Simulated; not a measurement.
The relaxed structure here is a generated cell of WC: the first start was made by a random draw of sites in a space group, and the end was not matched to a known phase here, so it may be hypothetical. Known forms of WC include space group No. 187.

A relaxed structure of WC. Method: r2SCAN (plane waves to 500 eV, PAW, scalar-relativistic).

```
CELL_PARAMETERS angstrom
      2.92843     0.00000     0.00000
     -1.46422     2.53610     0.00000
      0.00000     0.00000     5.50710
ATOMIC_POSITIONS crystal
  C  0.00000 0.00000 0.50000
  C  0.00000 0.00000 0.00000
  W  0.33333 0.66667 0.75000
  W  0.66667 0.33333 0.25000
```

Problem. Find the space group and the Wyckoff positions (tolerance 0.01 Å).

Solution. Space group P6₃/mmc (No. 194); a = b = 2.928 Å, c = 5.507 Å, α = β = 90.00°, γ = 120.00°

```tsv
atom	site	symmetry	x	y	z
C	2a	-3m.	0.0000	0.0000	0.0000
W	2d	-6m2	0.6667	0.3333	0.2500
```

This is the NiAs type.

Problem. Give the shortest distances between elements (the closest pairs, up to four, under 3.6 Å).

Solution. C–W 2.18 Å; C–C 2.75 Å; W–W 2.93 Å.

```json
{
 "volume_per_atom": "10.23 Å³",
 "density": "15.90 g/cm³",
 "band_gap": "no gap (metallic)",
 "Density of states at the Fermi level": "about 0.20 states/eV/atom (0.05 eV Fermi–Dirac broadening, 18×18×9 k-mesh)"
}
```

No spin polarisation in the result.

The run could not lose the symmetry of its start, so the end can be a saddle point.
